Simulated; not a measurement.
ZnS (NiAs type, space group No. 194) under volume change, DFT-PBE with PAW potentials, shape and atoms relaxed at each volume.

```csv
V (Å³/atom),E − E(relaxed) (meV/atom),P (GPa),gap on the k-mesh (eV)
15.309,43.4,10.02,0.33
15.814,18.2,6.11,0.36
16.318,4.3,2.80,0.39
16.823,0.0,0.00,0.41
17.328,3.8,-2.37,0.43
17.832,14.6,-4.38,0.43
18.337,31.1,-6.08,0.44
```

What does a third-order Birch–Murnaghan fit give for V₀, B₀ and B′?

V₀ = 16.82 Å³/atom, B₀ = 85.7 GPa, B′ = 4.5.

How does the gap respond to pressure near equilibrium?

dE_g/d ln V ≈ 0.6 eV, so dE_g/dP = −(dE_g/d ln V)/B₀ ≈ -6.8 meV/GPa (for the gap sampled on this mesh).

Space group P6_3/mmc (NiAs type). The start of the workflow was typed in or built on a structure type; neither database checked (COD, Materials Project) lists it. It is not the phase usual at ambient conditions (space group No. 186, 216). The cell was relaxed with PBE under the symmetry of its start; whether a distortion lowers the energy is not shown.

Potentials: the later of the program's two PAW sets.
